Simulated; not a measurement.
Input file for the program:

Input:
```yaml
crystal:
  lattice:
    - [0.0, 5.2343000642, 5.2343000642]
    - [5.2343000642, 0.0, 5.2343000642]
    - [5.2343000642, 5.2343000642, 0.0]
  atoms:
    - { symbol: Cs, position: [0.75, 0.75, 0.75] }
    - { symbol: Cs, position: [0.25, 0.25, 0.25] }
    - { symbol: Sc, position: [0.0, 0.0, 0.0] }
    - { symbol: Ag, position: [0.5, 0.5, 0.5] }
    - { symbol: Cl, position: [0.7614457251, 0.2385542749, 0.2385542749] }
    - { symbol: Cl, position: [0.2385542749, 0.7614457251, 0.7614457251] }
    - { symbol: Cl, position: [0.2385542749, 0.7614457251, 0.2385542749] }
    - { symbol: Cl, position: [0.7614457251, 0.2385542749, 0.7614457251] }
    - { symbol: Cl, position: [0.2385542749, 0.2385542749, 0.7614457251] }
    - { symbol: Cl, position: [0.7614457251, 0.7614457251, 0.2385542749] }
kpoints:
  mp_grid: { grid: [5, 5, 5] }
  band_path:
    path:
      - [[0.0, 0.0, 0.0], [0.5, 0.0, 0.5], [0.625, 0.25, 0.625]]  # Γ-X-U
      - [[0.375, 0.375, 0.75], [0.0, 0.0, 0.0], [0.5, 0.5, 0.5], [0.5, 0.25, 0.75], [0.5, 0.0, 0.5]]  # K-Γ-L-W-X
      - [VBM, CBM]
    npoints: 18
hamiltonian:
  xc: r2scan
  pseudopotentials: { kind: paw }
scf:
  n_extra_bands: 20
  convergence: { dr2_threshold: 0.0000000001 }
  occupations: { method: fixed }
checkpoint: { write: static.run }
output:
  forces: true
  stress: true
  eigenvalues: true
  cutoff_correction: 700 eV
  dos:
    e_range: [-15.0, 12.0]
    de: 0.05
    nscf_kmesh: { grid: [7, 7, 7] }
    projected: { site_lists: { cell: [Ag, Cl, Cs, Sc] } }
```

Output (shortened):

```
Pseudopotential: Cs, paw, valence charge 9
Pseudopotential: Sc, paw, valence charge 11
Pseudopotential: Ag, paw, valence charge 19
Pseudopotential: Cl, paw, valence charge 7
Functional definition: r2SCAN
Crystal: 10 atoms, lattice volume = 286.818 Å³
Basis set: ecut = 500 eV, 7391 PW (Γ), exchange–correlation on 216×216×216 points (64 copies of the dense FFT grid, shifted against one another)
Bands: 65, of which v1, the nominal top of the filled ones, is band 45 counted from 1 (44 counted from 0)
Symmetry: 48 space group operations
Space group: Fm-3m (ITA 225), of the structure as read, at distance tolerance 6.6e-5 Å
k-points: 10 of 125
SCF iter   1: F=—  HF=-27638.535371 eV  |F-HF|=—  |Δ(HF+E_count)|=         —  Δρ=6.13e-3  dr2=1.50e-1  dr2_τ=2.52e-2  ethr=1.77e-3  ⟨swp⟩=5.0  Hψ=2114  notcnv=0  defer=172
preconditioner: auto → Resta (q_TF=auto, 2.249 Å⁻¹)
SCF iter   2: F=—  HF=-27638.576855 eV  |F-HF|=—  |Δ(HF+E_count)|=   4.15e-2  Δρ=2.61e-3  dr2=1.10e-2  dr2_τ=2.03e-3  ethr=1.67e-4  ⟨swp⟩=3.0  Hψ=1209  notcnv=0  defer=172
SCF iter   3: F=—  HF=-27638.575532 eV  |F-HF|=—  |Δ(HF+E_count)|=   1.32e-3  Δρ=1.09e-3  dr2=2.09e-3  dr2_τ=1.56e-4  ethr=1.22e-5  ⟨swp⟩=2.0  Hψ=814  notcnv=0  defer=175
SCF iter   4: F=—  HF=-27638.575438 eV  |F-HF|=—  |Δ(HF+E_count)|=   9.41e-5  Δρ=1.87e-4  dr2=8.79e-5  dr2_τ=1.26e-5  ethr=2.33e-6  ⟨swp⟩=2.0  Hψ=894  notcnv=0  defer=175
SCF iter   5: F=—  HF=-27638.575452 eV  |F-HF|=—  |Δ(HF+E_count)|=   1.39e-5  Δρ=7.10e-5  dr2=1.30e-5  dr2_τ=1.17e-6  ethr=9.76e-8  ⟨swp⟩=2.0  Hψ=939  notcnv=0  defer=165
SCF iter   6: F=—  HF=-27638.575433 eV  |F-HF|=—  |Δ(HF+E_count)|=   1.86e-5  Δρ=1.94e-5  dr2=1.18e-6  dr2_τ=9.86e-8  ethr=1.44e-8  ⟨swp⟩=2.0  Hψ=939  notcnv=0  defer=151
SCF iter   7: F=—  HF=-27638.575354 eV  |F-HF|=—  |Δ(HF+E_count)|=   7.92e-5  Δρ=4.66e-6  dr2=7.43e-8  dr2_τ=8.16e-9  ethr=1.31e-9  ⟨swp⟩=2.0  Hψ=1004  notcnv=0  defer=151
SCF iter   8: F=—  HF=-27638.575354 eV  |F-HF|=—  |Δ(HF+E_count)|=   4.17e-8  Δρ=9.88e-7  dr2=2.35e-9  dr2_τ=2.06e-10  ethr=8.26e-11  ⟨swp⟩=2.0  Hψ=853  notcnv=0  defer=151
SCF iter   9: F=-27638.575354 eV  HF=-27638.575354 eV  |F-HF|=7.28e-11  |Δ(HF+E_count)|=   3.37e-9  Δρ=1.81e-7  dr2=5.65e-11  dr2_τ=6.79e-12  ethr=1.00e-12  ⟨swp⟩=18.5  Hψ=5092  notcnv=0
SCF 1 converged in 9 iterations: F = -27638.575354 eV  dr2 = 5.65e-11
NSCF: frozen V_eff on 16 k-points
NSCF: frozen V_eff on 16 k-points
NSCF: frozen V_eff on 16 k-points
NSCF: frozen V_eff on 16 k-points
NSCF: frozen V_eff on 7 k-points
NSCF: frozen V_eff on 6 k-points
NSCF: frozen V_eff on 6 k-points
NSCF: frozen V_eff on 3 k-points
NSCF: frozen V_eff on 129 k-points
NSCF: frozen V_eff on 20 k-points
SCF converged after 9 iterations
Free energy (F): -27638.575354 eV
Harris-Foulkes:  -27638.575354 eV  (|F-HF|=7.28e-11)
Internal energy: -27638.575354 eV  (E = F + TS)
E sigma→0 (E₀):  -27638.575354 eV
Estimated correction to a cutoff of 700 eV: -0.008981 eV
Fermi energy:    3.515920 eV
--- Per-component energies (eV) ---
  E_band       = -878.481855
  E_kinetic    = 2041.868943
  E_local      = -7204.553303  (includes V_loc(G=0)·N_el)
  E_nonlocal   = 391.835389
  E_hartree    = 2931.456753
  E_xc         = -1230.723874
  E_vxc        = -1490.586235  (∫ρ·V_xc dr)
  E_paw        = -19074.640965  (= ΣΔE_a)
  E_vpaw       = -563.689414  (= ΣTr[D̂ρ^β])
  E_aug_tail   = 0.000292  (compensation charges beyond the density's cutoff)
  E_vtau       = 83.728801  (kinetic-family band-sum trace: ∫τ·v_τ [+ j·A + Jᵃ·Aᵃ] dr)
  E_ewald      = -5492.352103
  E_core_change = -1.466485  (= ΣΔE_core)
  E_smearing   =  0.000000  (= −TS)
  E_closure    = 0.000000  (closes the sum)
  Σ components = -27638.575354   (vs F -27638.575354, Δ=0.00e0)
  [band-id]    e_kinetic+e_local+e_nonlocal+2·e_hartree+e_vxc+e_vpaw+e_augmentation_tail+e_vtau = -878.482022   (vs E_band -878.481855, Δ=-1.67e-4)
--- Forces (eV/Å), atoms counted from 1 ---
  atom   1  Cs     0.00000000     0.00000000     0.00000000
  atom   2  Cs     0.00000000     0.00000000     0.00000000
  atom   3  Sc     0.00000000     0.00000000     0.00000000
  atom   4  Ag     0.00000000     0.00000000     0.00000000
  atom   5  Cl    -0.00753536     0.00000000     0.00000000
  atom   6  Cl     0.00753536     0.00000000     0.00000000
  atom   7  Cl     0.00000000    -0.00753536     0.00000000
  atom   8  Cl     0.00000000     0.00753536     0.00000000
  atom   9  Cl     0.00000000     0.00000000    -0.00753536
  atom  10  Cl     0.00000000     0.00000000     0.00753536
  max |Σ_I F_I| component: 6.94e-18 eV/Å
--- Stress (GPa, compression-positive) ---
       -0.004820       0.000000       0.000000
        0.000000      -0.004820       0.000000
        0.000000       0.000000      -0.004820
  P = ⅓ Tr σ = -0.0048 GPa (-0.048 kbar)
--- Band table (eV; the first three rows and the last of 10) ---
  k-point 0: bands = ["-87.8199", "-50.5084", "-50.5084", "-50.5084", "-47.4001", "-25.0106", "-25.0106", "-25.0106", "-16.5013", "-16.4805", "-11.0466", "-10.5779", "-10.5779", "-10.5779", "-10.5303", "-10.5303", "-3.1842", "-3.1842", "-3.1842", "-3.0303", …
  k-point 1: bands = ["-87.8199", "-50.5084", "-50.5084", "-50.5084", "-47.4001", "-25.0105", "-25.0105", "-25.0105", "-16.4988", "-16.4820", "-11.0203", "-10.6206", "-10.5753", "-10.5753", "-10.5347", "-10.5347", "-3.1537", "-3.1537", "-3.1115", "-3.0277", …
  k-point 2: bands = ["-87.8199", "-50.5084", "-50.5084", "-50.5084", "-47.4001", "-25.0106", "-25.0105", "-25.0105", "-16.4927", "-16.4864", "-10.9604", "-10.7068", "-10.5692", "-10.5692", "-10.5436", "-10.5436", "-3.0885", "-3.0885", "-3.0386", "-3.0386", …
  k-point 9: bands = ["-87.8199", "-50.5084", "-50.5084", "-50.5084", "-47.4001", "-25.0106", "-25.0105", "-25.0105", "-16.4907", "-16.4873", "-10.9391", "-10.7155", "-10.5870", "-10.5791", "-10.5544", "-10.5348", "-3.0405", "-3.0302", "-3.0165", "-2.9760", …
```

Cost: roughly 3 core-minutes on shared cores.

The first step of the workflow began from a Materials Project structure, measured or hypothetical; the Crystallography Open Database copy checked does not list it. Whether it is the stable phase at ambient conditions was not checked. The cell was relaxed with r²SCAN under the symmetry of its start; whether a distortion lowers the energy is not shown. No spin polarisation was allowed. Scalar-relativistic: spin–orbit coupling is off unless named, which matters more the heavier the elements.

Potentials: the later of the program's two PAW sets.

The program is a plane-wave DFT code.
